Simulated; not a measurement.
# Profile along the Ni–Ni line in hypothetical Ni (simple cubic)

hypothetical Ni (simple cubic)

```xyz
1
Lattice="2.3298 0.0000 0.0000 0.0000 2.3298 0.0000 0.0000 0.0000 2.3298" Properties=species:S:1:pos:R:3 pbc="T T T"
Ni     0.0000     0.0000     0.0000
```

Fields along a shortest Ni–Ni line of a {100} plane (2.33 Å), from Ni to Ni, interpolated on the slice's grid (step about 0.1 Å). All values below come from PBE (plane waves to 420 eV, PAW, scalar-relativistic). k mesh 20×20×20. Inside the PAW spheres the values are not all-electron values, and peaks at nuclei hang on which shells count as valence. Ni was placed on the given prototype; in this space group it isn't among the measured cells at hand, so it is a hypothetical phase, unless it forms under other conditions; the measured ambient cells at hand have space group No. 225. Ni was relaxed with its symmetry unable to fall. Relaxed Ni ends ferromagnetic. The magnetic order is the one the run started from; other orders were not tried.

```tsv
distance from Ni (Å)	valence electron density (e/Å³)	spin density, up minus down (e/Å³)	electron localisation function	ELF of the up spins	ELF of the down spins
0.00	60.85	2.44	x	x	x
0.23	36.88	1.42	x	x	x
0.47	9.77	0.30	x	x	x
0.70	1.94	0.05	0.24	0.24	0.24
0.93	0.56	0.01	0.19	0.19	0.20
1.17	0.39	0.00	0.23	0.21	0.24
1.40	0.56	0.01	0.19	0.19	0.20
1.63	1.94	0.05	0.24	0.24	0.24
1.86	9.77	0.30	x	x	x
2.10	36.88	1.42	x	x	x
2.33	60.85	2.44	x	x	x
```

x: too close to a nucleus for the ELF to mean much.

Density on the Ni–Ni line (2.33 Å) at its midpoint: 0.39 e/Å³. ELF at that point: 0.23.
